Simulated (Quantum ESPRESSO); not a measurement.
```
CELL_PARAMETERS angstrom
      2.90146     1.67516     2.30899
     -2.90146     1.67516     2.30899
      0.00000    -3.35031     2.30899
ATOMIC_POSITIONS crystal
  Sc 0.00000 0.00000 0.00000
  F  0.50000 0.00000 0.00000
  F  0.00000 0.50000 0.00000
  F  0.00000 0.00000 0.50000
```
The cell was made here from a computed Materials Project entry: strained by -2 % along the unique axis and by +1 % across it, atoms relaxed (PBE without dispersion, pw.x of a modified build of Quantum ESPRESSO, symmetry kept). The parent is ScF3 in R32; whether this form has been observed was not checked. Stability against distortions was not tested. The run has no spin polarisation.

A lattice sum over point charges, one formal value an element (Sc +3, F -1), with no Sternheimer factor, costs far less than a self-consistent run. Taken along the main axis of each site's self-consistent tensor, it gives:

| site | V along that axis, point charges (a.u.) |
|---|---|
| Sc (atom 1) | 0.003 |
| F (atoms 2, 3, 4) | 0.179 |

**Question.** How do the values of PBE PAW (JTH datasets; density from pw.x of Quantum ESPRESSO, gradients reconstructed from it by a script) compare?

**Answer.** 
| site | Vzz, PAW (a.u.) | PAW over point charges |
|---|---|---|
| Sc | 0.056 | – |
| F | 0.667 | 3.7 |
  Cores are frozen. Against all-electron runs on small test molecules, this scheme's |Vzz| missed by −11 % on Sc, −6 to +4 % (−29 % in KF) on F.
